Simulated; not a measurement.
The relaxed structure here is β-W (the A15 structure), a known metastable form of tungsten. The stable form is body-centred cubic (space group No. 229).

The end point of a relaxation of W. Space group Pm-3n (No. 223). Method: PBEsol (plane waves to 420 eV, PAW, scalar-relativistic).

Space group Pm-3n (No. 223); a = b = c = 5.033 Å, α = β = γ = 90.00°

```tsv
atom	site	symmetry	x	y	z
W	6c	-4m.2	0.0000	0.5000	0.2500
W	2a	m-3.	0.0000	0.0000	0.0000
```

- Volume per atom = 15.94 Å³
- Band gap = zero (metallic)
- Density of states at the Fermi level = about 0.43 states/eV/atom (0.05 eV Fermi–Dirac broadening, 9×9×9 k-mesh)
- Shortest distances = W–W 2.52 Å
- k-mesh = 9×9×9

Band energies at high-symmetry points (eV from the Fermi level; labels of this space group; no spin-orbit coupling), from −5 eV up to 2.7 eV:

| point | energies |
|---|---|
| Γ | -4.91 -4.48 -4.48 -4.48 -3.84 -3.50 -3.50 -3.50 -2.88 -2.88 -2.88 -2.83 -2.13 -2.13 -2.06 -2.06 -2.06 -1.52 -1.52 -0.51 -0.51 -0.51 1.63 1.63 1.63 1.69 1.69 1.69 1.85 1.85 |
| X | -4.58 -4.58 -4.00 -4.00 -3.79 -3.79 -3.28 -3.28 -2.58 -2.58 -2.43 -2.43 -1.58 -1.58 -1.23 -1.23 -1.16 -1.16 -0.94 -0.94 0.54 0.54 0.81 0.81 1.16 1.16 2.07 2.07 |
| M | -3.53 -3.30 -3.30 -3.06 -2.99 -2.73 -2.56 -2.56 -2.39 -1.96 -1.82 -1.69 -1.69 -1.30 -0.97 -0.97 0.28 0.28 0.31 0.58 1.04 1.05 2.21 2.31 2.44 2.44 2.57 |
| R | -4.59 -4.59 -3.35 -3.35 -3.35 -3.35 -2.47 -2.47 -2.47 -2.47 -2.47 -2.47 -1.38 -1.38 -1.38 -1.38 -1.38 -1.38 1.36 1.36 1.36 1.36 1.36 1.36 |

No spin polarisation in the result.

The run could not lose the symmetry of its start, so the end can be a saddle point.

All atoms sit on sites fixed by symmetry, so only the cell could relax.
